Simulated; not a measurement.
## CaTiO3 (cubic perovskite): scan of one atom of the cell

Starting cell, CaTiO$_{3}$ (cubic perovskite):

```yaml
crystal:
  lattice:
    - [3.84142, 0.00000, 0.00000]
    - [0.00000, 3.84142, 0.00000]
    - [0.00000, 0.00000, 3.84142]
  atoms:
    - { symbol: Ca, position: [0.00000, 0.00000, 0.00000] }
    - { symbol: Ti, position: [0.50000, 0.50000, 0.50000] }
    - { symbol: O, position: [0.00000, 0.50000, 0.50000] }
    - { symbol: O, position: [0.50000, 0.50000, 0.00000] }
    - { symbol: O, position: [0.50000, 0.00000, 0.50000] }
```

In this cell atom 5 (O, nearest neighbour Ti at 1.921 Å; its periodic images, 3.8 Å or more away, move with it) is moved by s along Cartesian [111], unit vector (0.577, 0.577, 0.577); all other atoms and the cell stay fixed.

All values below come from PBEsol (plane waves to 420 eV, PAW, scalar-relativistic). k mesh 7×7×7 (Γ-centred), Fermi-Dirac smearing 0.05 eV. E stands for the smeared free energy. Stress and pressure are positive under compression. F∥ is the force on the atom along that direction. F⊥ is the part of the force across the line. CaTiO3 is run without spin polarisation. CaTiO3 was relaxed with its symmetry unable to fall. The PAW data are the program's earlier set. This is a high-temperature form of CaTiO3. The zero of ΔE is the undisplaced structure.

```csv
s (Å),ΔE (eV/cell),P (GPa),|F⊥| (eV/Å),F∥ (eV/Å)
-0.380,0.535,4.84,2.858,2.987
-0.304,0.335,3.12,2.162,2.299
-0.228,0.184,1.76,1.540,1.663
-0.152,0.081,0.79,0.984,1.076
-0.076,0.020,0.20,0.478,0.527
0.000,0.000,0.00,0.000,0.000
0.076,0.020,0.20,0.478,-0.527
0.152,0.081,0.79,0.984,-1.076
0.228,0.184,1.76,1.540,-1.663
0.304,0.335,3.12,2.162,-2.299
0.380,0.535,4.84,2.858,-2.987
```

Read from the data:

| Item | Result |
|---|---|
| Energy at s = 0.380 Å | 535 meV/cell |
| Force along the line at s = -0.380 Å | 2.99 eV/Å |
| Symmetry of the curve | even: the same for both signs |
| Shape of the curve | a single well with its minimum at or next to zero displacement |
| Force constant k = d²E/ds² at s = 0 (finite differences) | 6.88 eV/Å² |
| Harmonic estimate at the end of the scan | ½ks² = 497 meV/cell against the computed 535 meV/cell, so the well is stiffer than harmonic there |

(A displaced cell: forces are minus the slopes of the energy, force constants its curvatures, and phonons follow from these.)
